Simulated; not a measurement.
**TaV₂: reading a single point**

```
CELL_PARAMETERS angstrom
0.00000 3.75590 3.75590
3.75590 0.00000 3.75590
3.75590 3.75590 0.00000
ATOMIC_POSITIONS crystal
V 0.62500 0.62500 0.62500
V 0.12500 0.62500 0.62500
V 0.62500 0.62500 0.12500
V 0.62500 0.12500 0.62500
Ta 0.00000 0.00000 0.00000
Ta 0.25000 0.25000 0.25000
```

Level: r2SCAN, no spin polarisation; 500 eV; 8×8×8 Γ-centred mesh; fermi-dirac occupations (width 0.1 eV); the program, fixed geometry.

What do density and ELF say about some of the short contacts?

V–V at 2.66 Å: least valence density 0.27 e/Å³ and ELF 0.25 there. V–Ta at 3.11 Å: least valence density 0.20 e/Å³ and ELF 0.36 there. Ta–Ta at 3.25 Å: least valence density 0.19 e/Å³ and ELF 0.35 there. Both are smooth PAW fields, read partly inside the augmentation spheres.

Is it stable against the elements?

0.12 eV an atom against the elements' usual phases (free molecules for gases, crystals otherwise, with no correction for O₂ or N₂), so at this geometry it isn't bound against them. Relaxing would lower it.

Is the cell too large or too small?

The pressure is -24.9 GPa (compression positive), so with the atoms held at these fractions the cell would first shrink.

Are the atoms at rest?

The forces vanish by the symmetry of the sites.

Which element gives electrons and which takes them?

Bader charges in e: Ta +0.12, V -0.06. In the mean Ta gives up most and V takes most.

What happens at the Fermi level?

It is a metal, with about 10 states/eV a cell as the mean within 0.25 eV of the Fermi level, mostly V d (68 %) and Ta d (18 %).

Origin: a known structure type with other elements, at an estimated volume, so it need not be a known compound. Caveats: no spin polarisation, so a magnetic state may lie lower; atoms or cell far from equilibrium.

Timing: the run behind this (6 atoms in its input) took 43 s of wall time on one thread (processor not recorded). The program was a development build.
